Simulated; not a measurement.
## Relaxing AcSe (rocksalt structure)

Computed with an electronic-structure code (plane waves, PAW, 600 eV cutoff): PBE, scalar-relativistic, no spin polarisation, Γ-centred 10×10×10 mesh, 0.05 eV Gaussian smearing; PAW files: the program's generated set soft_2.

This is a trial structure made by placing the elements on a prototype's sites, so it needn't be the stable form.

The first cell:

```cif
data_structure
_symmetry_space_group_name_H-M 'P 1'
_symmetry_Int_Tables_number 1
_cell_length_a 4.5931
_cell_length_b 4.5931
_cell_length_c 4.5931
_cell_angle_alpha 60.000
_cell_angle_beta 60.000
_cell_angle_gamma 60.000
_cell_volume 68.52
loop_
_atom_site_label
_atom_site_type_symbol
_atom_site_fract_x
_atom_site_fract_y
_atom_site_fract_z
_atom_site_occupancy
Ac1 Ac 0.50000 0.50000 0.50000 1
Se1 Se 0.00000 0.00000 0.00000 1
```

The first steps of the search for zero pressure:

```tsv
run	level	k-mesh	kind	V (Å³/atom)	P (GPa)	gap on the mesh (eV)
1	PBE	10×10×10	fixed cell	34.26	-4.2	metal
2	PBE	10×10×10	fixed cell	33.29	-2.9	metal
```

Question: At which volume does PBE reach zero pressure?

Answer: 31.47 Å³/atom, about 8.1 % under the start.

The steps that followed:

```tsv
run	level	k-mesh	kind	V (Å³/atom)	P (GPa)	E − E(final) (meV/atom)	gap on the mesh (eV)
3	PBE	10×10×10	fixed cell	31.63	-0.3	0.1	metal
4	PBE	10×10×10	fixed cell	31.47	0.0	0.0	metal
```

The cell is relaxed to zero pressure at this level.

The final structure (symmetry read at 0.01 Å). Symmetry: Fm-3m, No. 225, cubic system. Conventional cell: a = 6.314 Å, b = 6.314 Å, c = 6.314 Å, α = 90.00°, β = 90.00°, γ = 90.00°. Around Ac (site symmetry m-3m) lie 6 Se at 3.16 Å. Se (site symmetry m-3m) has 6 Ac at 3.16 Å as nearest neighbours. (Shells end 15 % past the nearest neighbour.)

| atom | site | symmetry | x | y | z |
| --- | --- | --- | --- | --- | --- |
| Ac | 4b | m-3m | 0.5000 | 0.0000 | 0.0000 |
| Se | 4a | m-3m | 0.0000 | 0.0000 | 0.0000 |

At the final geometry the gap, band path included, is zero (metallic). The equation of state gives B0 = 63 GPa and B0′ = 5.5. Against the elements' standard states, run alike and uncorrected, the formation energy is -1.87 eV/atom. The runs in the table took roughly 0.9 core-minutes.

**What lies behind the numbers.**

The calculation's cell holds 37 valence electrons, an odd number. Without magnetic order each band takes two, so one stays part-filled and the crystal must be a metal. A formal count (Ac³⁺, Se²⁻) leaves 1 electron a formula unit beyond the anions' closed shells. It goes into the bands above the anion p states, which fits the metal found.

Scalar-relativistic only: spin–orbit splittings of the heavy atoms' levels are missing. Spin polarisation wasn't tried.
